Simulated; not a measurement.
Relaxed NbN (rock salt):

```yaml
crystal:
  lattice:
    - [0.00000, 2.20579, 2.20579]
    - [2.20579, 0.00000, 2.20579]
    - [2.20579, 2.20579, 0.00000]
  atoms:
    - { symbol: N, position: [0.00000, 0.00000, 0.00000] }
    - { symbol: Nb, position: [0.50000, 0.50000, 0.50000] }
```

Scan: atom 2 (Nb, nearest neighbour N at 2.206 Å; its periodic images, 3.1 Å or more away, move with it) is displaced along Cartesian z, direction (0.000, 0.000, 1.000) in Cartesian axes, by s. The other atoms stay.

The numbers are results of r2SCAN (plane waves to 500 eV, PAW, scalar-relativistic), not measurements. k mesh 15×15×15 (Γ-centred), Fermi-Dirac smearing 0.05 eV. Energies are smeared free energies. With partly filled bands, energies and forces of such displacements shift with the k mesh and the smearing. NbN is run without spin polarisation. NbN was relaxed with its symmetry unable to fall. The PAW data are the program's earlier set. This is a high-temperature form of NbN. The zero of ΔE is the undisplaced structure.

Successive frames, forces in eV/Å:

```tsv
frame	ΔE (meV/cell)	F on N1	F on Nb2
s = 0.088 Å	27	(0.000, 0.000, 0.652)	(0.000, 0.000, -0.652)
s = 0.000 Å	0	(0.000, 0.000, 0.000)	(0.000, 0.000, 0.000)
s = -0.088 Å	27	(0.000, 0.000, -0.652)	(0.000, 0.000, 0.652)
s = -0.176 Å	121	(0.000, 0.000, -1.485)	(0.000, 0.000, 1.485)
```

Task: What are the energy and the forces in the next frame, s = -0.264 Å?

Result: ΔE (meV/cell) = 293.

```csv
atom,Fx,Fy,Fz
N1,0.000,0.000,-2.619
Nb2,0.000,0.000,2.619
```

(A displaced cell: forces are minus the slopes of the energy, force constants its curvatures, and phonons follow from these.)
